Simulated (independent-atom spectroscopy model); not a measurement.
Model calculation of the refractive index n = 1 − δ + i β from Henke atomic scattering factors, independent atoms; the tables cover 30 eV to 30 keV.

The intended calculation: Ca₂ZrTiSi₂O₁₀, density 3.592 g/cm³, photon energy 1740 eV.

Task: This was typed. What does the program do?

```yaml
formula: Ca10Zr2TiSiO2
density: 3.592   # g/cm3
photon_energy: 1740   # eV
```

Result: It runs and returns δ = 2.192e-04, β = 2.296e-05. The atom counts were typed in reverse order, Ca₁₀Zr₂TiSiO₂ for Ca₂ZrTiSi₂O₁₀. The sound input gives δ = 2.237e-04 and β = 2.101e-05.
